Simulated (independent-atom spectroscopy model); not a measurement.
**X-ray fluorescence of Ti₅Si**

Material: Ti₅Si, density 4.538 g/cm³ (from a DFT-relaxed cell). Simulated primary fluorescence of a thick homogeneous sample (Sherman equation, xraylib cascade cross sections); no secondary enhancement or detector response. Only a fixed set of main lines is modelled (Kα, Kβ; from Sc Lℓ, Lη, Lα, Lβ1-4,6,15, Lγ1-3; from Gd Mα and Mβ, which are rough), and Siegbahn partners within 80 eV are merged at their weighted mean. Lines under 1 keV or 0.3 % are left out.

Conditions: 20.216 keV photons, incidence 90°, take-off 30° from the surface.

```
energy (keV)  assignment  relative intensity  depth (μm)
       4.509    Ti Kα1,2               100.0         7.9
       4.932    Ti Kβ1,3                16.4          10
```

The depth is the 1/e sampling depth of each line in this geometry.

No peak is listed for Si: its lines are not excited, lie outside the range or fall under the cut.
